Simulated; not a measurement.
CeO2:
```cif
data_CeO2
_chemical_formula_sum 'Ce1 O2'
_space_group_name_H-M_alt 'P 1'
_space_group_IT_number 1
_cell_length_a 3.86391
_cell_length_b 3.86391
_cell_length_c 3.86391
_cell_angle_alpha 60.000
_cell_angle_beta 60.000
_cell_angle_gamma 60.000
loop_
_space_group_symop_operation_xyz
  'x, y, z'
loop_
_atom_site_label
_atom_site_type_symbol
_atom_site_fract_x
_atom_site_fract_y
_atom_site_fract_z
_atom_site_occupancy
Ce1 Ce 0.00000 0.00000 0.00000 1
O1 O 0.25000 0.25000 0.25000 1
O2 O 0.75000 0.75000 0.75000 1
```

Relaxed with DFT-PBE with PAW potentials. Indices refer to the conventional cell of Fm-3m, a = 5.464 Å, b = 5.464 Å, c = 5.464 Å, α = 90.00°, β = 90.00°, γ = 90.00°.

Q: Simulate the powder diffraction pattern (Co Kα, λ = 1.79026 Å; lines above 1 %) up to 2θ = 90°.

A: Simulated powder pattern, Co Kα, λ = 1.79026 Å (kinematic, ideal powder, no thermal factors, no anomalous dispersion; the 30 strongest lines at most, above 1 %, up to 2θ = 90°):

| 2θ (°) | d (Å) | I/Imax (%) | hkl |
|---|---|---|---|
| 32.97 | 3.155 | 100 | (111) |
| 38.25 | 2.732 | 29 | (200) |
| 55.20 | 1.932 | 53 | (220) |
| 65.82 | 1.648 | 42 | (311) |
| 69.15 | 1.577 | 7.9 | (222) |
| 81.88 | 1.366 | 8.4 | (400) |

The cell was relaxed with PBE under the symmetry of its start. No spin polarisation was allowed. The 4f shell is in the valence. No Hubbard U is applied. Spin–orbit coupling is left out wherever it is not named.

Potentials: the later of the program's two PAW sets.
